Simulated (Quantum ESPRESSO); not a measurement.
# Quadrupole interaction in LiHF2 (changed cell)

```yaml
crystal:
  lattice:
    - [2.52202, -1.56560, 0.00000]
    - [2.52202, 1.56560, 0.00000]
    - [-2.50168, 0.00000, 4.15951]
  atoms:
    - { symbol: Li, position: [0.00000, 0.00000, 0.00000] }
    - { symbol: H, position: [0.00000, 0.00000, 0.50000] }
    - { symbol: F, position: [0.21104, 0.21104, 0.75406] }
    - { symbol: F, position: [0.78896, 0.78896, 0.24594] }
```
The cell was made here from a computed Materials Project entry: strained by +2 % along the unique axis and by -1 % across it, atoms relaxed (PBE without dispersion, pw.x of a modified build of Quantum ESPRESSO, symmetry kept). The parent is LiHF2 in C2/m; whether this form has been observed was not checked. Stability against distortions was not tested.

Convention: |Vzz| is the largest principal value, η_Q = (Vxx − Vyy)/Vzz, |C_Q| = |eQVzz/h|. Cores are frozen. Against all-electron runs on small test molecules, this scheme's |Vzz| missed by −3 to +1 % on H, −6 to +4 % (−29 % in KF) on F. The structure is static (0 K, no zero-point motion).

Quadrupole moments taken as inputs (sizes, barn, from the tables of PySCF and pymatgen): ⁷Li 0.0401, ²H 0.00286.

Task: What do the calculations give at each independent site (field gradients by a PBE PAW density (pw.x of Quantum ESPRESSO, JTH datasets) with the all-electron reconstruction of Petrilli and co-workers, 30 Ha, k-mesh 9×9×5 through Γ)?

Result: 
```json
[
 {"site": "Li (atom 1)", "site symmetry": "2/m", "Vzz (a.u.)": "under 0.02", "η_Q": "–", "∣C_Q∣ (MHz)": "under 0.19 (⁷Li)"},
 {"site": "H (atom 2)", "site symmetry": "2/m", "Vzz (a.u.)": "0.086", "η_Q": "0.07", "∣C_Q∣ (MHz)": "0.058 (²H)"},
 {"site": "F (atoms 3, 4)", "site symmetry": "m", "Vzz (a.u.)": "1.062", "η_Q": "0.04", "∣C_Q∣ (MHz)": "–"}
]
```
